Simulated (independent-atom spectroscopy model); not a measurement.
**X-ray reflectivity of W / MgO**

Model calculation of the specular X-ray reflectivity by Parratt recursion with Névot-Croce roughness and Henke factors; no beam divergence or background; θ is the grazing angle of incidence, not 2θ. Photon energy 10000 eV; layers from the top.

| layer | density (g/cm³) | thickness (nm) | roughness of its top (nm) |
| --- | --- | --- | --- |
| W | 18.19 | 37 | 0.38 |
| MgO | 3.58 | substrate | 0.55 |

| θ (°) | log₁₀ R |
| --- | --- |
| 0.07 | -0.01 |
| 0.09 | -0.01 |
| 0.11 | -0.02 |
| 0.13 | -0.02 |
| 0.15 | -0.02 |
| 0.17 | -0.03 |
| 0.19 | -0.03 |
| 0.21 | -0.03 |
| 0.23 | -0.04 |
| 0.25 | -0.04 |
| 0.27 | -0.05 |
| 0.29 | -0.05 |
| 0.31 | -0.06 |
| 0.33 | -0.07 |
| 0.35 | -0.09 |
| 0.37 | -0.11 |
| 0.39 | -0.15 |
| 0.41 | -0.25 |
| 0.43 | -0.49 |
| 0.45 | -0.76 |
| 0.47 | -0.85 |
| 0.49 | -1.00 |
| 0.51 | -1.36 |
| 0.53 | -1.12 |
| 0.55 | -1.37 |
| 0.57 | -1.76 |
| 0.59 | -1.41 |
| 0.61 | -1.50 |
| 0.63 | -2.05 |
| 0.65 | -1.87 |
| 0.67 | -1.64 |
| 0.69 | -1.89 |
| 0.71 | -2.44 |
| 0.73 | -2.05 |
| 0.75 | -1.89 |
| 0.77 | -2.16 |
| 0.79 | -2.71 |
| 0.81 | -2.30 |
| 0.83 | -2.11 |
| 0.85 | -2.34 |
| 0.87 | -2.91 |
| 0.89 | -2.61 |
| 0.91 | -2.34 |
| 0.93 | -2.46 |
| 0.95 | -2.98 |
| 0.97 | -2.98 |
| 0.99 | -2.58 |
| 1.01 | -2.58 |
| 1.03 | -2.96 |
| 1.05 | -3.35 |
| 1.07 | -2.89 |
| 1.09 | -2.74 |
| 1.11 | -2.95 |
| 1.13 | -3.48 |
| 1.15 | -3.27 |
| 1.17 | -2.95 |
| 1.19 | -2.99 |
| 1.21 | -3.39 |
| 1.23 | -3.68 |
| 1.25 | -3.25 |

The reflectivity stays below one half from 0.43° on. Away from its ends the grid shows 10 minima deeper than 0.02 in log₁₀ R, and log₁₀ R is -3.3 at 1.25°.
